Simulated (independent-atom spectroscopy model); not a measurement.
Calculated: angle-resolved photoelectron peak ratio of a uniform film on a substrate, with effective attenuation lengths from TPP-2M inelastic mean free paths (nominal band gaps) corrected for elastic scattering by the single-scattering albedo, Dirac-Hartree-Slater cross sections, magic-angle geometry in the dipole approximation. Angles are from the surface normal. Film BaTiO₃ (5.69 g/cm³) on SiC (3.21 g/cm³), photon energy 5414.7 eV, peaks Ti 1s (film) and Si 1s (substrate).

Attenuation lengths: 0.849 nm for the film peak in the film, 4.83 nm for the substrate peak in the film and 5.94 nm in the substrate.

Question: The model is R = R∞·[1 − exp(−d/(L_f cos θ))]/exp(−d/(L_s cos θ)), with L_f and L_s the lengths of the film and substrate peaks in the film, and R∞ = 0.2058 the ratio of the two bulk signals. How thick is the film?

```
emission angle (°)  film/substrate ratio
                 0                 0.200
                10                 0.202
                20                 0.208
                30                 0.221
                40                 0.240
                45                 0.253
                50                 0.269
                55                 0.290
```

Answer: d = 1.2 nm. At normal emission 1 − exp(−d/L_f) = 0.757 and exp(−d/L_s) = 0.780, which gives R ≈ 0.200.
